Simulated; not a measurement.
Mg$_{2}$Si (antifluorite type, space group Fm-3m)

```yaml
crystal:
  lattice:
    - [0.00000, 3.16894, 3.16894]
    - [3.16894, 0.00000, 3.16894]
    - [3.16894, 3.16894, 0.00000]
  atoms:
    - { symbol: Si, position: [0.00000, 0.00000, 0.00000] }
    - { symbol: Mg, position: [0.25000, 0.25000, 0.25000] }
    - { symbol: Mg, position: [0.75000, 0.75000, 0.75000] }
```

Two-dimensional scan of atom 1 (Si, nearest neighbour Mg at 2.744 Å; its periodic images, 4.5 Å or more away, move with it): u runs along (1.000, 0.000, 0.000), v along (0.000, 0.000, 1.000) (Cartesian). Cell and other atoms are fixed.

The numbers are results of r2SCAN (plane waves to 500 eV, PAW, scalar-relativistic), not measurements. k mesh 7×7×7 (Γ-centred), Fermi-Dirac smearing 0.05 eV. Fu and Fv are the components of the force on the atom. Mg2Si was relaxed with its symmetry unable to fall.

| Fu (eV/Å) | u = -0.410 | u = -0.205 | u = 0.000 | u = 0.205 | u = 0.410 |
|---|---|---|---|---|---|
| v = -0.410 | (withheld) | 1.56 | 0.00 | -1.56 | (withheld) |
| v = -0.205 | (withheld) | 1.20 | 0.00 | -1.20 | (withheld) |
| v = 0.000 | 2.07 | (withheld) | 0.00 | (withheld) | -2.07 |
| v = 0.205 | (withheld) | 1.20 | 0.00 | -1.20 | (withheld) |
| v = 0.410 | (withheld) | 1.56 | 0.00 | -1.56 | (withheld) |

### Question
What belongs in the gaps?

### Answer

- v = -0.410, u = -0.410: 3.01
- v = -0.410, u = 0.410: -3.01
- v = -0.205, u = -0.410: 2.31
- v = -0.205, u = 0.410: -2.31
- v = 0.000, u = -0.205: 1.07
- v = 0.000, u = 0.205: -1.07
- v = 0.205, u = -0.410: 2.31
- v = 0.205, u = 0.410: -2.31
- v = 0.410, u = -0.410: 3.01
- v = 0.410, u = 0.410: -3.01

(A displaced cell: forces are minus the slopes of the energy, force constants its curvatures, and phonons follow from these.)
